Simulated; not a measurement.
Relaxed-ion elastic tensor of SiC (rock salt, Fm-3m) in GPa (Voigt order), plane-wave PAW PBEsol; density 4.06 g/cm³, 8.20 Å³ per atom.

|  | 1 | 2 | 3 | 4 | 5 | 6 |
|---|---|---|---|---|---|---|
| 1 | 429 | 173 | 173 | 0.0 | 0.0 | 0.0 |
| 2 | 173 | 429 | 173 | 0.0 | 0.0 | 0.0 |
| 3 | 173 | 173 | 429 | 0.0 | 0.0 | 0.0 |
| 4 | 0.0 | 0.0 | 0.0 | 323 | 0.0 | 0.0 |
| 5 | 0.0 | 0.0 | 0.0 | 0.0 | 323 | 0.0 |
| 6 | 0.0 | 0.0 | 0.0 | 0.0 | 0.0 | 323 |

Is the crystal mechanically stable?

Yes: the smallest eigenvalue of C is 256 GPa.

Work out the Voigt, Reuss and Hill averages.

K_V = 259, K_R = 259, K_H = 259; G_V = 245, G_R = 201, G_H = 223 GPa.

Give Young's modulus, Poisson's ratio, Pugh's ratio and the universal anisotropy index.

E = 9KG/(3K + G) = 520 GPa; ν = 0.17; K/G = 1.16 (brittle by the Pugh limit of 1.75); A_U = 5G_V/G_R + K_V/K_R − 6 = 1.10.

Estimate the sound speeds and the Debye temperature.

v_l = √((K + 4G/3)/ρ) = 11700 m/s, v_t = √(G/ρ) = 7410 m/s, mean 8150 m/s; Θ = (h/k)(3n/4πV)^(1/3) v_m = 1200 K.

Give the Zener ratio and Young's modulus along [100], [110] and [111].

A = 2C44/(C11 − C12) = 2.52; 1/E = S11 − 2(S11 − S12 − S44/2)Γ with Γ = 0, 1/4, 1/3 gives 330, 540, 684 GPa.

Solve the Christoffel equation for the three sound speeds along [100], [110], [111].

Eigenvalues of C_ijkl n_j n_l equal ρv². In km/s, slowest first: [100] 8.92, 8.92, 10.29; [110] 5.62, 8.92, 12.40; [111] 6.90, 6.90, 13.03.

This is a known high-pressure phase of the composition, computed here at zero pressure and temperature. The PBEsol relaxation kept the symmetry of its start; its stability against distortions is not shown here. Its formation energy is positive at this level, so the cell may be metastable or incomplete. As this level gives no gap, shear constants depend on the k-mesh and smearing (Fermi–Dirac, 0.1 eV here). On the denser mesh and wider smearing of the elastic run this cell carries a stress of 0.3 GPa.

Potentials: the earlier of the program's two PAW sets. The files were generated under PBE; for other functionals the program regenerates the frozen cores, and for LDA and PBEsol the local potential too.
